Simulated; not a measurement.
A run. Input:

Input:
```yaml
crystal:
  lattice:
    - [3.6547021088, 0.0, 0.0]
    - [-1.8273510544, 3.1650648695, 0.0]
    - [0.0, 0.0, 41.0]
  periodic: [true, true, false]
  atoms:
    - { symbol: Te, position: [0.3333333333, 0.6666666667, 0.4126702595] }
    - { symbol: Y, position: [0.6666666667, 0.3333333333, 0.4674867708] }
    - { symbol: N, position: [0.0, 0.0, 0.5] }
    - { symbol: Y, position: [0.3333333333, 0.6666666667, 0.5325132292] }
    - { symbol: Te, position: [0.6666666667, 0.3333333333, 0.5873297405] }
kpoints:
  mp_grid: { grid: [24, 24, 1] }
hamiltonian:
  xc: pbe
  pseudopotentials: { kind: paw }
scf:
  occupations: { method: fermi_dirac, width: 0.1 }
phonons:
  method: dfpt
  response_accuracy: low
  eigenvectors: true
  rigid_motions: translations
```

Output (shortened):

```
Pseudopotential: Te, paw, valence charge 16
Pseudopotential: Y, paw, valence charge 11
Pseudopotential: N, paw, valence charge 5
Functional definition: PBE
Crystal: 5 atoms, lattice volume = 474.262 Å³
Basis set: ecut = 420 eV, 9125 PW (Γ), exchange–correlation on 50×50×576 points (8 copies of the dense FFT grid, shifted against one another)
Bands: 36, of which v1, the nominal top of the filled ones, is band 30 counted from 1 (29 counted from 0)
Symmetry: 12 space group operations
k-points: 157 of 576 (irreducible under 2 space group operations, time reversal used)
SCF iter   1: F=—  HF=-22047.031605 eV  |F-HF|=—  |Δ(HF+E_count)|=         —  Δρ=3.88e-3  dr2=2.95e-1  ethr=1.77e-3  ⟨swp⟩=11.3  Hψ=34567  notcnv=0
preconditioner: auto → LDOS
SCF iter   2: F=—  HF=-22047.090533 eV  |F-HF|=—  |Δ(HF+E_count)|=   5.89e-2  Δρ=8.46e-3  dr2=5.52e-1  ethr=5.00e-4  ⟨swp⟩=4.0  Hψ=12978  notcnv=0
SCF iter   3: F=—  HF=-22047.017264 eV  |F-HF|=—  |Δ(HF+E_count)|=   7.33e-2  Δρ=3.50e-3  dr2=9.84e-2  ethr=5.00e-4  ⟨swp⟩=2.4  Hψ=8525  notcnv=0
SCF iter   4: F=—  HF=-22047.000613 eV  |F-HF|=—  |Δ(HF+E_count)|=   1.67e-2  Δρ=4.60e-4  dr2=1.14e-3  ethr=1.67e-4  ⟨swp⟩=2.9  Hψ=9522  notcnv=0
SCF iter   5: F=—  HF=-22047.000486 eV  |F-HF|=—  |Δ(HF+E_count)|=   1.27e-4  Δρ=1.38e-4  dr2=7.26e-5  ethr=1.93e-6  ⟨swp⟩=3.1  Hψ=10301  notcnv=0
SCF iter   6: F=—  HF=-22047.000492 eV  |F-HF|=—  |Δ(HF+E_count)|=   5.74e-6  Δρ=1.03e-4  dr2=4.11e-5  ethr=1.23e-7  ⟨swp⟩=3.0  Hψ=12045  notcnv=0
SCF iter   7: F=—  HF=-22047.000478 eV  |F-HF|=—  |Δ(HF+E_count)|=   1.37e-5  Δρ=1.58e-5  dr2=9.06e-7  ethr=6.97e-8  ⟨swp⟩=3.4  Hψ=13210  notcnv=0
SCF iter   8: F=—  HF=-22047.000622 eV  |F-HF|=—  |Δ(HF+E_count)|=   1.44e-4  Δρ=9.10e-6  dr2=3.05e-7  ethr=1.53e-9  ⟨swp⟩=3.1  Hψ=11885  notcnv=0
SCF iter  12: F=-22047.000622 eV  HF=-22047.000622 eV  |F-HF|=1.46e-11  |Δ(HF+E_count)|=  1.56e-10  Δρ=2.68e-8  dr2=3.45e-12  ethr=1.00e-12  ⟨swp⟩=14.6  Hψ=39595  notcnv=0
SCF 1 converged in 12 iterations: F = -22047.000622 eV  dr2 = 3.45e-12
DFPT response loops at Γ: preconditioner auto → none (partly filled bands, converged f_vac=0.724); β = 0.50; Broyden in place of MSR1
SCF converged after 12 iterations
Free energy (F): -22047.000622 eV
Harris-Foulkes:  -22047.000622 eV  (|F-HF|=1.46e-11)
Internal energy: -22046.915879 eV  (E = F + TS)
E sigma→0 (E₀):  -22046.958250 eV
Entropy (-TS):   -0.084743 eV (-16.949 meV/atom)
Fermi energy:    -4.930399 eV
--- Per-component energies (eV) ---
  E_band       = -1566.810300
  E_kinetic    = 1102.306214
  E_local      = -194668.605519  (includes V_loc(G=0)·N_el)
  E_nonlocal   = -475.978555
  E_hartree    = 97023.112490
  E_xc         = -657.751343
  E_vxc        = -685.965188  (∫ρ·V_xc dr)
  E_paw        = -15101.995899  (= ΣΔE_a)
  E_vpaw       = -884.791878  (= ΣTr[D̂ρ^β])
  E_aug_tail   = -0.000302  (compensation charges beyond the density's cutoff)
  E_ewald      = 90731.997035
  E_smearing   = -0.084743  (= −TS)
  E_closure    = 0.000000  (closes the sum)
  Σ components = -22047.000622   (vs F -22047.000622, Δ=0.00e0)
  [band-id]    e_kinetic+e_local+e_nonlocal+2·e_hartree+e_vxc+e_vpaw+e_augmentation_tail = -1566.810248   (vs E_band -1566.810300, Δ=5.23e-5)
--- Band table (eV; the first three rows and the last of 157) ---
  k-point 0: bands = ["-47.2976", "-47.2291", "-41.3104", "-41.3104", "-41.3104", "-41.3104", "-41.2407", "-41.2407", "-41.2407", "-41.2407", "-41.2162", "-41.2162", "-27.6867", "-27.1601", "-27.1601", "-27.1560", "-27.0928", "-27.0928", "-18.4144", …
  k-point 1: bands = ["-47.2967", "-47.2287", "-41.3104", "-41.3104", "-41.3102", "-41.3102", "-41.2408", "-41.2408", "-41.2407", "-41.2407", "-41.2161", "-41.2161", "-27.6841", "-27.1826", "-27.1629", "-27.1417", "-27.0998", "-27.0933", "-18.4063", …
  k-point 2: bands = ["-47.2940", "-47.2276", "-41.3104", "-41.3104", "-41.3096", "-41.3096", "-41.2410", "-41.2410", "-41.2408", "-41.2408", "-41.2158", "-41.2158", "-27.6766", "-27.2164", "-27.1711", "-27.1337", "-27.1181", "-27.0949", "-18.3832", …
  k-point 156: bands = ["-47.2365", "-47.2140", "-41.3071", "-41.3071", "-41.3009", "-41.3009", "-41.2443", "-41.2443", "-41.2427", "-41.2427", "-41.2096", "-41.2096", "-27.6439", "-27.5284", "-27.4293", "-27.2613", "-27.2298", "-27.1416", "-18.1298", …
--- Phonons (Γ-DFPT): 6 representative perturbations + reference, on 157 of 576 k-points (Σ response iterations 24) ---
  ASR residual: 1.988e-4 → 0.000e0 eV/Å²; symmetrization residual: 1.650e-4 eV/Å²
  ASR residual per site (eV/Å²): 1.05e-4 1.99e-4 7.35e-5 1.99e-4 1.05e-4
  Γ frequencies (cm⁻¹): 0.00 0.00 0.00 48.83 48.83 70.29 70.29 93.05 114.66 114.66 156.34 223.99 294.53 294.53 373.34
  non-analytic LO–TO correction: not included (Born effective charges unavailable; polar crystals: no LO–TO splitting at Γ)
```

Cost: around 40 core-minutes (rough) on shared cores.

Space group P-3m1 (M2XT2 MXene (fcc sites)-type). The layer was typed in or built on a layer type; whether it exists free-standing was not checked. Symmetry was held in the PBE relaxation; whether a distortion lowers the energy is not shown. The run is not spin-polarised. With an odd number of electrons in the cell and no spin polarisation, the count alone makes it a metal. As this level gives no gap, phonon frequencies hold no LO–TO term and depend on the k-mesh and smearing (Fermi–Dirac, 0.1 eV here). Spin–orbit coupling is left out wherever it is not named.

Potentials: the later of the program's two PAW sets.

The program is a plane-wave DFT code.
